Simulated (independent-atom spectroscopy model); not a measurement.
Simulated ion backscattering from a thin film (Rutherford cross sections with L'Ecuyer screening, mean atomic weights, no energy loss or resonances); ideal resolution, and atoms about as light as the ion give no peak. Conditions: 3 MeV ⁷Li ions, scattering angle 120°.

Question: Which composition gives this spectrum?

| energy (keV) | relative intensity |
| --- | --- |
| 1226 | 19.6 |
| 2444 | 100.0 |

In this model the signal per atom, relative to the largest, is 0.0652 for the peak at 1226, 1.00 for the peak at 2444.

A. MgRh
B. Mg₃Rh
C. Mg₂Rh
D. MgRh₅

Answer: B. Assignments: 1226 Mg, 2444 Rh. Intensity over signal per atom gives Mg 19.6/0.0652 ≈ 300, Rh 100.0/1.00 ≈ 100, in the ratio 3 : 1.
